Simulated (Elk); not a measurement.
**Polar Kerr spectrum of Ni (Fm-3m)**

```yaml
crystal:
  lattice:
    - [0.00000, 1.76194, 1.76194]
    - [1.76194, 0.00000, 1.76194]
    - [1.76194, 1.76194, 0.00000]
  atoms:
    - { symbol: Ni, position: [0.00000, 0.00000, 0.00000] }
```

The source of the geometry is a structure as deposited in COD; atoms and cell stay fixed.

Settings: LDA, 14×14×14 k mesh, Fermi–Dirac smearing of 0.1 eV. Elk is version 11.2.3 with local patches, all-electron APW+lo. Site moments are integrated in spheres about the atoms. Seed fields start moments on Ni↑.

Spin–orbit coupling is on, with moments along z. The ground state is converged again, to looser thresholds, on a 21×21×21 mesh, where the moments are read and the optical conductivity of independent particles is summed with a Lorentzian width of 0.5 eV and a Drude term of the same width. θ + iε = −σxy/(σxx √(1 + 4πiσxx/ω)) for light along z, polarised along x, and the spin magnetisation along +z, which has the majority spins' angular momentum along −z.

Site moments (μB): Ni 0.61. Cell moment 0.58 μB. Orbital moments in the spheres (μB, signed like the spin moments): Ni +0.044.

Problem. Where is the Kerr rotation largest under 7 eV, and what does the spectrum look like?

Solution. -0.21° at 4.1 eV.
```tsv
ħω (eV)	rotation θ (°)	ellipticity ε (°)	Re σxx (10¹⁵ s⁻¹)	ω Im σxy (10³⁰ s⁻²)
0.50	+0.040	+0.004	10.13	-0.088
0.80	+0.045	+0.039	7.68	-0.077
1.10	+0.028	+0.069	6.40	-0.026
1.40	-0.002	+0.092	5.68	+0.032
1.70	-0.047	+0.095	5.24	+0.106
2.00	-0.073	+0.071	4.87	+0.141
2.29	-0.082	+0.059	4.47	+0.149
2.59	-0.100	+0.051	4.10	+0.166
2.89	-0.112	+0.034	3.81	+0.168
3.19	-0.124	+0.029	3.53	+0.173
3.49	-0.156	+0.016	3.27	+0.193
3.79	-0.188	-0.025	3.11	+0.208
4.09	-0.207	-0.089	3.02	+0.211
4.39	-0.184	-0.181	3.03	+0.196
4.69	-0.089	-0.246	3.29	+0.155
4.99	+0.019	-0.228	3.79	+0.072
5.29	+0.080	-0.160	4.15	-0.067
5.59	+0.085	-0.087	4.09	-0.139
5.89	+0.057	-0.043	3.71	-0.103
6.19	+0.023	-0.029	3.34	-0.043
6.49	+0.002	-0.034	3.03	-0.011
6.78	-0.011	-0.039	2.85	+0.007
```

Elk makes no search for lower states. An unnamed-code run of the same cell ends with similar spin moments, but no second code checked the orbital moments or the optical spectrum, which moves with the basis, the empty states and the mesh. The magnetic state is the one that this cell and start allow. It needn't be the compound's measured order, which may need a larger cell or be absent.

Run time: the Elk run behind this took 4.5 min of wall time on 2 threads of Arm Neoverse V1. Command: `OMP_NUM_THREADS=2 elk`. The host was shared with other jobs, which can slow a run.
